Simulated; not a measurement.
Starting cell, CsSnI$_{3}$ (cubic perovskite):

```
CELL_PARAMETERS angstrom
     12.54267     0.00000     0.00000
      6.27133     6.27133     0.00000
      6.27133     0.00000     6.27133
ATOMIC_POSITIONS crystal
  Cs 0.00000 0.00000 0.00000
  Cs 0.50000 0.00000 0.00000
  Sn 0.75000 0.50000 0.50000
  Sn 0.25000 0.50000 0.50000
  I  0.50000 0.50000 0.50000
  I  0.00000 0.50000 0.50000
  I  0.00000 0.50000 0.00000
  I  0.50000 0.50000 0.00000
  I  0.00000 0.00000 0.50000
  I  0.50000 0.00000 0.50000
```

A phonon eigenvector at R = (0.5, 0.5, 0.5) is frozen into this cell: atom i moves by Q times the vector below, so Q is the largest atomic displacement, in Å. The cell is held. It is one choice among 3 degenerate patterns. (q is in reciprocal vectors of the primitive cell; the cell shown is doubled to hold the pattern.)

```
atom      x       y       z
----  -----  ------  ------
I7    0.000   1.000   0.000
I8    0.000  -1.000   0.000
I9    0.000   0.000  -1.000
I10   0.000   0.000   1.000
```

Atoms not listed stay in place.

Calculation: PBE (plane waves to 420 eV, PAW, scalar-relativistic). k mesh 6×6×6 (Γ-centred), Fermi-Dirac smearing 0.05 eV. E stands for the smeared free energy. CsSnI3 was relaxed with its symmetry unable to fall. Spin-orbit coupling is left out, though I is heavy. This is a high-temperature form of CsSnI3. The zero of ΔE is the undisplaced structure.

```csv
Q (Å),ΔE (eV/cell),−dE/dQ from forces (eV/Å)
-0.660,-0.0441,0.151
-0.550,-0.0508,-0.015
-0.440,-0.0433,___
-0.330,-0.0292,-0.139
-0.220,-0.0146,___
-0.110,-0.0039,-0.069
0.000,0.0000,0.000
0.110,-0.0039,0.069
0.220,-0.0146,___
0.330,-0.0292,0.139
0.440,-0.0433,___
0.550,-0.0508,0.015
0.660,-0.0441,-0.151
```

Some entries are withheld; supply them.


- -0.440, −dE/dQ from forces (eV/Å): -0.108
- -0.220, −dE/dQ from forces (eV/Å): -0.121
- 0.220, −dE/dQ from forces (eV/Å): 0.121
- 0.440, −dE/dQ from forces (eV/Å): 0.108

(A displaced cell: forces are minus the slopes of the energy, force constants its curvatures, and phonons follow from these.)
